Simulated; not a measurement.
BiTe4: balancing the decomposition

These are results of DFT PBE, scalar-relativistic, plane waves, PAW, not measurements. All cells share a 420 eV cutoff and Γ-centred k meshes spaced at most about 0.3 Å⁻¹ (about 0.25 or finer for metals, 2π included). No spin polarisation.

Formation energies are uncorrected and refer to the elements' standard structures at the same level.

Temperature and zero-point effects are left out. No dispersion correction is applied, so the spacing and binding between layers, chains or molecules are poorly described (Bi2Te3 R-3m). These runs have no spin–orbit coupling, which can matter for Bi and Te. In BiTe4 Cmmm an odd number of electrons in the primitive cell allows no gap without spin; a larger cell or a magnetic state could open one. The reference form of Te is held partly by dispersion forces, which this level lacks.

A trial structure of BiTe4 (reached from: OsCl4 type (Cmmm); relaxed: space group Cmmm (No. 65), a = 8.155 Å, b = 9.441 Å, c = 4.536 Å) has a formation energy of 0.230 eV/atom. At its composition the lowest mixture among the elements and 6 reference phases computed alike (others may be missing) consists of these:

```
        phase   source  ΔE_f (eV/atom)
   Te (solid)  element           0.000
Bi2Te3 (R-3m)      COD          -0.241
```

Task: Write the balanced decomposition and find its energy per atom, per formula unit and per mole of formula units.

Result: Balancing Bi and Te gives 2 BiTe4 → 5 Te + Bi2Te3. The left side holds 10 atoms, and the products take 5/10 (Te) and 5/10 (Bi2Te3) of them. The mixture therefore lies at 5/10 × (0.000) + 5/10 × (-0.241) = -0.121 eV/atom. The reaction energy is -0.121 − (0.230) = -0.351 eV/atom. Times 5 atoms that is -1.755 eV per BiTe4, and times 96.485 it is -169 kJ per mole of BiTe4. Decomposition is downhill, so the trial structure is unstable against this mixture.
